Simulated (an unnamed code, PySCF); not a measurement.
Name substances whose values fall in all of these windows: mean static polarisability 46 to 61 bohr³ (PBE/def2-TZVP, PySCF); atomisation energy 960 to 1400 kcal/mol (CCSD(T)/CBS(cc-pVTZ,cc-pVQZ) + [CCSDT(Q) - CCSD(T)]/cc-pVDZ + core + X2C, the unnamed code).

One answer among several that fit: 

```tsv
substance	mean static polarisability	atomisation energy	conditions
C4H8 (SMILES C=C(C)C)	52.1 bohr³	1160.7 kcal/mol	gas phase, geometry PBE0-D3(BJ)/def2-SVP; electronic, to ground-state atoms. No spin-orbit coupling
C4H8 (SMILES C1CCC1)	48.4 bohr³	1151.4 kcal/mol	gas phase, geometry PBE0-D3(BJ)/def2-SVP; electronic, to ground-state atoms. No spin-orbit coupling
```

Stability and synthesis are not judged here.
